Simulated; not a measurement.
Sn, P4/mmm layer, relaxed and computed with two functionals (plane waves, PAW).

```csv
functional,a (Å),thickness (Å)
PBE,[?],[?]
r²SCAN+D4,6.411,3.35
```

Question: What belongs in the gaps?

Answer: 
- PBE, a (Å): 6.500
- PBE, thickness (Å): 3.39

All cells were relaxed under the symmetry of their starts (and spin orders); stability against distortions was not tested throughout. Scalar-relativistic: spin–orbit coupling is off unless named, which matters more the heavier the elements. Constructed layers (a layer type filled with these elements): Sn, P4/mmm layer; Sn, P4/mmm layer.

Potentials: the later of the program's two PAW sets.

The program is a plane-wave DFT code.
